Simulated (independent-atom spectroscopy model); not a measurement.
X-ray reflectivity of TaN / SiC

Simulated: specular X-ray reflectivity by Parratt recursion with Névot-Croce roughness and Henke factors; no beam divergence or background; θ is the grazing angle of incidence, not 2θ. Photon energy 17479.3 eV; layers from the top.

| layer | density (g/cm³) | thickness (nm) | roughness of its top (nm) |
| --- | --- | --- | --- |
| TaN | 12.62 | 1.68 | 0.56 |
| SiC | 3.21 | substrate | 0.56 |

```
θ (°)  log₁₀ R
  0.1    -0.05
 0.15    -0.76
  0.2    -1.15
 0.25    -1.43
  0.3    -1.67
 0.35    -1.88
  0.4    -2.09
 0.45    -2.29
  0.5    -2.49
 0.55    -2.70
  0.6    -2.92
 0.65    -3.14
  0.7    -3.37
 0.75    -3.62
  0.8    -3.88
 0.85    -4.15
  0.9    -4.45
 0.95    -4.76
    1    -5.11
 1.05    -5.50
  1.1    -5.94
 1.15    -6.43
  1.2    -6.96
 1.25    -7.27
  1.3    -7.25
 1.35    -7.20
  1.4    -7.21
 1.45    -7.27
  1.5    -7.38
 1.55    -7.52
  1.6    -7.70
 1.65    -7.90
  1.7    -8.12
 1.75    -8.36
  1.8    -8.63
 1.85    -8.91
```

The reflectivity stays below one half from 0.15° on. Away from its ends the grid shows 1 minimum deeper than 0.02 in log₁₀ R, and log₁₀ R is -8.9 at 1.85°.
